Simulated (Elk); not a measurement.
# EuGe (Cmcm): Fourier components of the computed spin density

```
CELL_PARAMETERS angstrom
2.32270 -5.59294 0.00000
2.32270 5.59294 0.00000
0.00000 0.00000 4.06519
ATOMIC_POSITIONS crystal
Eu 0.13956 0.86044 0.25000
Eu 0.86044 0.13956 0.75000
Ge 0.42794 0.57206 0.25000
Ge 0.57206 0.42794 0.75000
```

Geometry: a structure from the Materials Project; nothing is relaxed.

Functional, mesh and filling: LDA, 6×6×6 k mesh, Fermi–Dirac smearing of 0.05 eV. Elk is version 11.2.3 with local patches, all-electron APW+lo. Site moments are integrated in spheres about the atoms. Seed fields start moments on Eu1↑, Eu2↑.

Site moments (μB): Eu1 6.77, Eu2 6.77, Ge3 -0.03, Ge4 -0.03. Cell moment 14.17 μB.

F_M is the Fourier component of the spin density over the cell (no orbital part, no thermal factor), F_c that of the electron density; indices refer to the reciprocal vectors of the cell shown.

```
   h k l  equivalent reflections  sin θ/λ (1/Å)  size of F_M (μB/cell)  size of F_c (e/cell)
   0 0 0                       1          0.000                 14.167                190.00
  -1 1 0                       2          0.089                  2.576                 15.66
  0 -1 0                       4          0.117                  7.893                 21.38
   0 0 1                       2          0.123                  0.000                  0.00
  1 -1 1                       4          0.152                 11.185                 64.66
   0 1 1                       8          0.169                  8.231                106.20
  1 -2 0                       4          0.172                      ?                104.73
  2 -2 0                       2          0.179                  9.750                112.00
  1 -2 1                       8          0.211                  4.696                 98.75
 -1 -1 0                       2          0.215                  9.560                150.89
  2 -2 1                       4          0.217                  3.406                 84.47
  0 -2 0                       4          0.233                  1.621                 11.82
   0 0 2                       2          0.246                  8.619                144.79
-1 -1 -1                       4          0.248                  0.000                  0.00
  3 -2 0                       4          0.248                  2.746                  0.89
  -1 1 2                       4          0.262                  1.491                 11.36
  2 0 -1                       8          0.264                  8.019                 56.73
  3 -3 0                       2          0.268                  4.206                  7.22
   1 0 2                       8          0.272                  5.073                 18.70
 3 -2 -1                       8          0.277                  7.380                 53.08
  1 -3 0                       4          0.280                  7.210                 97.25
  3 -3 1                       4          0.295                  6.264                 95.58
  1 -2 2                       8          0.300                  6.292                 87.73
  2 -2 2                       4          0.304                  6.613                     ?
  3 -1 1                       8          0.306                  2.530                 74.36
   1 2 0                       4          0.326                  4.171                 17.43
  1 1 -2                       4          0.327                  6.503                129.12
  -3 4 0                       4          0.331                  6.342                127.45
 -2 0 -2                       8          0.339                  1.126                 10.13
  2 -4 0                       4          0.344                  3.174                  6.63
  1 2 -1                       8          0.348                  4.607                     ?
 3 -2 -2                       8          0.349                  1.928                  0.87
  -3 0 0                       4          0.350                  5.196                 81.97
  -4 3 1                       8          0.353                  0.844                 13.22
  4 -4 0                       2          0.358                  4.284                 26.01
 -3 3 -2                       4          0.364                  2.939                  6.47
```

What belongs in the row "1 2 -1", column "size of F_c (e/cell)"?

82.68.

What belongs in the row "1 -2 0", column "size of F_M (μB/cell)"?

9.315.

Fill in "size of F_c (e/cell)" for the row "2 -2 2".

94.09.

Elk makes no search for lower states. Without U a semilocal functional puts the f levels too near the Fermi level, which can change moments and the order of magnetic states; site and cell moments are spin moments. Spin–orbit coupling is left out although heavy atoms are present. With open f shells a run can end in a state that isn't the lowest. The magnetic state is the one that this cell and start allow. It needn't be the compound's measured order, which may need a larger cell or be absent.

The Elk run behind this (4 atoms in its input) took 3.8 min of wall time on 2 threads of Intel Xeon Platinum 8375C (Ice Lake). Launch command: `OMP_NUM_THREADS=2 elk`. The host was shared, so the time is rough.
